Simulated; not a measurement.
The relaxed structure here is a generated cell of W: the first start was made by a random draw of sites in a space group, and the end was not matched to a known phase here, so it may be hypothetical. Known forms of W include space group No. 229.

One stationary structure of W. Space group P6/mmm (No. 191). Method: r2SCAN (plane waves to 500 eV, PAW, scalar-relativistic).

```cif
data_W3
_chemical_formula_sum 'W3'
_space_group_name_H-M_alt 'P6/mmm'
_space_group_IT_number 191
_space_group_name_Hall '-P 6 2'
_cell_length_a 5.27841
_cell_length_b 5.27841
_cell_length_c 2.57825
_cell_angle_alpha 90.000
_cell_angle_beta 90.000
_cell_angle_gamma 120.000
loop_
_atom_site_label
_atom_site_type_symbol
_atom_site_symmetry_multiplicity
_atom_site_Wyckoff_symbol
_atom_site_fract_x
_atom_site_fract_y
_atom_site_fract_z
_atom_site_occupancy
W1 W 3 f 0.00000 0.50000 0.00000 1
```

```yaml
volume_per_atom: 20.74 Å³
band_gap: no gap (metallic)
Density of states at the Fermi level: about 0.89 states/eV/atom (0.05 eV Fermi–Dirac broadening, 10×10×18 k-mesh)
shortest_distances: W–W 2.58 Å
k-mesh: 10×10×18
```

Band energies at high-symmetry points (eV from the Fermi level; labels of this space group; no spin-orbit coupling), from −5 eV up to 1.1 eV:

| point | energies |
|---|---|
| Γ | -4.53 -4.53 -3.90 -3.46 -3.46 0.84 1.09 |
| M | -4.21 -4.04 -2.97 -2.54 -2.03 -1.47 -1.25 -1.17 |
| K | -4.18 -3.42 -3.42 -2.79 -1.91 -1.90 -1.90 0.74 0.74 |
| A | -3.93 -3.93 -2.70 -2.70 -1.93 0.05 0.74 |
| L | -3.73 -3.61 -3.48 -2.49 -1.63 -1.31 -0.18 0.38 0.50 0.58 0.73 |
| H | -4.41 -4.41 -3.80 -2.13 -2.13 -1.71 -1.71 -1.45 0.00 0.00 0.27 |

The calculation was run without spin polarisation, so it does not test for magnetism.

The run could not lose the symmetry of its start, so the end can be a saddle point.

All atoms sit on sites fixed by symmetry, so only the cell could relax.
